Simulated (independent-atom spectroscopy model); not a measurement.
# X-ray reflectivity of ZrO₂ / ZnSe / NbN / Si

Calculated: specular X-ray reflectivity by Parratt recursion with Névot-Croce roughness and Henke factors; no beam divergence or background; θ is the grazing angle of incidence, not 2θ. Photon energy 6930.3 eV; layers from the top.

```
layer  density (g/cm³)  thickness (nm)  roughness of its top (nm)
 ZrO₂             4.99            7.33                       0.92
 ZnSe             4.55            1.84                       0.61
  NbN             8.25              16                       0.39
   Si             2.33       substrate                       0.88
```

| θ (°) | log₁₀ R |
| --- | --- |
| 0.1 | -0.01 |
| 0.15 | -0.02 |
| 0.2 | -0.03 |
| 0.25 | -0.04 |
| 0.3 | -0.06 |
| 0.35 | -0.10 |
| 0.4 | -0.20 |
| 0.45 | -0.62 |
| 0.5 | -0.98 |
| 0.55 | -1.51 |
| 0.6 | -1.69 |
| 0.65 | -1.31 |
| 0.7 | -1.60 |
| 0.75 | -2.63 |
| 0.8 | -2.71 |
| 0.85 | -2.53 |
| 0.9 | -2.85 |
| 0.95 | -2.76 |
| 1 | -2.73 |
| 1.05 | -3.18 |
| 1.1 | -3.39 |
| 1.15 | -2.90 |
| 1.2 | -2.82 |
| 1.25 | -3.09 |
| 1.3 | -3.74 |
| 1.35 | -4.52 |
| 1.4 | -4.20 |
| 1.45 | -4.03 |
| 1.5 | -3.87 |
| 1.55 | -3.83 |
| 1.6 | -4.00 |
| 1.65 | -4.30 |
| 1.7 | -4.27 |
| 1.75 | -4.11 |
| 1.8 | -4.13 |
| 1.85 | -4.34 |
| 1.9 | -4.70 |
| 1.95 | -5.06 |
| 2 | -5.10 |
| 2.05 | -4.93 |
| 2.1 | -4.82 |
| 2.15 | -4.82 |
| 2.2 | -4.95 |
| 2.25 | -5.11 |
| 2.3 | -5.21 |
| 2.35 | -5.22 |
| 2.4 | -5.24 |
| 2.45 | -5.32 |
| 2.5 | -5.44 |
| 2.55 | -5.57 |
| 2.6 | -5.65 |
| 2.65 | -5.66 |
| 2.7 | -5.66 |
| 2.75 | -5.68 |
| 2.8 | -5.75 |
| 2.85 | -5.84 |
| 2.9 | -5.92 |
| 2.95 | -5.98 |
| 3 | -6.02 |
| 3.05 | -6.07 |

The reflectivity stays below one half from 0.45° on. Away from its ends the grid shows 7 minima deeper than 0.02 in log₁₀ R, and log₁₀ R is -6.1 at 3.05°.
